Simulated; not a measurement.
Input:

PbI$_{2}$:
```cif
data_I2Pb
_chemical_formula_sum 'Pb1 I2'
_space_group_name_H-M_alt 'P-3m1'
_space_group_IT_number 164
_space_group_name_Hall '-P 3 2"'
_cell_length_a 4.55941
_cell_length_b 4.55941
_cell_length_c 6.97132
_cell_angle_alpha 90.000
_cell_angle_beta 90.000
_cell_angle_gamma 120.000
loop_
_atom_site_label
_atom_site_type_symbol
_atom_site_symmetry_multiplicity
_atom_site_Wyckoff_symbol
_atom_site_fract_x
_atom_site_fract_y
_atom_site_fract_z
_atom_site_occupancy
Pb1 Pb 1 a 0.00000 0.00000 0.00000 1
I1 I 2 d 0.33333 0.66667 0.27092 1
```

This is the PBE+D3(BJ)-relaxed structure.

All from DFT-PBE+D3(BJ) with PAW potentials, unless another level is named. Give the Bader charges.

Pb +0.92, I -0.46 e.

Symmetry was held in the PBE+D3(BJ) relaxation; of distortions, only those at the zone centre were tested. Scalar-relativistic: spin–orbit coupling is off unless named, which matters more the heavier the elements.

Potentials: the later of the program's two PAW sets.
